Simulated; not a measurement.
CaTiO$_{3}$:
```yaml
crystal:
  lattice:
    - [2.69975, 1.55870, 4.44273]
    - [-2.69975, 1.55870, 4.44273]
    - [0.00000, -3.11740, 4.44273]
  atoms:
    - { symbol: Ca, position: [0.27614, 0.27614, 0.27614] }
    - { symbol: Ca, position: [0.77614, 0.77614, 0.77614] }
    - { symbol: Ti, position: [0.01619, 0.01619, 0.01619] }
    - { symbol: Ti, position: [0.51619, 0.51619, 0.51619] }
    - { symbol: O, position: [0.74850, 0.18288, 0.32659] }
    - { symbol: O, position: [0.32659, 0.74850, 0.18288] }
    - { symbol: O, position: [0.18288, 0.32659, 0.74850] }
    - { symbol: O, position: [0.82659, 0.68288, 0.24850] }
    - { symbol: O, position: [0.24850, 0.82659, 0.68288] }
    - { symbol: O, position: [0.68288, 0.24850, 0.82659] }
```

x, y and z are the axes in which the lattice vectors are written.

Problem. Give the high-frequency dielectric tensor and the Born effective charge tensors of the independent atoms from DFPT, the unnamed program at the PBEsol level (PAW).

Solution. 
ε∞:
```
5.92  0.00  0.00
0.00  5.92  0.00
0.00  0.00  5.48
```
Z* of atom 1 (Ca), rows: field, columns: displacement, in e:
```
 2.57  -0.18   0.00
 0.18   2.57   0.00
 0.00   0.00   2.33
```
Z* of atom 3 (Ti), rows: field, columns: displacement, in e:
```
 6.56   0.73   0.00
-0.73   6.56   0.00
 0.00   0.00   5.71
```
Z* of atom 5 (O), rows: field, columns: displacement, in e:
```
-3.44  -1.07   1.21
-0.99  -2.65   0.83
 1.21   0.86  -2.68
```

Space group R3c. The start of the workflow was typed in or built on a structure type; neither database checked (COD, Materials Project) lists it. COD files the formula under space group No. 11, 62, 65, 140, 221. Whether it is the stable phase at ambient conditions was not checked. The PBEsol relaxation kept the symmetry of its start; its stability against distortions is not shown here. The workflow began spin-polarised and lost its moments.

Potentials: the earlier of the program's two PAW sets. The files were generated under PBE; for other functionals the program regenerates the frozen cores, and for LDA and PBEsol the local potential too.
